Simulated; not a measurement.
**Formation energy of PaTe (zincblende structure)**

Method: PBEsol, scalar-relativistic; collinear spin; PAW, 420 eV, Γ-centred 8×8×8 mesh, 0.05 eV Gaussian smearing; PAW files: the program's generated set soft_2.

This is a trial structure: such lanthanide and actinide compounds mostly take the rock-salt structure.

It takes space group F-43m (No. 216, cubic). The conventional cell has a = 6.867 Å, b = 6.867 Å, c = 6.867 Å, α = 90.00°, β = 90.00°, γ = 90.00°. Around Pa (site symmetry -43m) lie 4 Te at 2.97 Å. Te (site symmetry -43m) has 4 Pa at 2.97 Å as nearest neighbours. (Neighbours are counted to 15 % beyond the shortest distance.)

The elements were computed in their standard states with the same datasets, cutoff and functional (metals past bismuth relaxed, though not below 94.5 % of their measured volumes, the rest of the way estimated from pressure and bulk modulus). The compound's run is ferromagnetic, with site spin moments Pa 1.40 μB. Absolute energies hang on the potentials; compare differences alone.

Energy of the relaxed cell (2 atoms, smearing extrapolated to zero): -20367.384 eV. Elements, in eV/atom: Pa -13466.883, Te -6901.513.

**Question.** What is the formation energy?

**Answer.** [-20367.384 − (1 × -13466.883 + 1 × -6901.513)] / 2 = 0.51 eV/atom, or 49 kJ per mole of atoms.

The value is for 0 K, without zero-point energy. A positive value means that this structure is unstable even against the elements at this level.

Scalar-relativistic only: spin–orbit splittings of the heavy atoms' levels are missing. The run wasn't fully tested for a lower electronic state. Site moments are of spin, integrated over atomic spheres. No antiparallel order was tried.

Timing: 5 of the runs behind this (inputs of 2 atoms) took 5.4 to 29 s of wall time each (median 6.5 s), on 4 threads of Arm Neoverse V2. Launch command: `dft run input.yaml --threads 4 --pin off --max-ram 4096MiB --backend cpu --events-out ev --progress --plain --runs-dir out`. The hosts were shared, and the program was a development build.
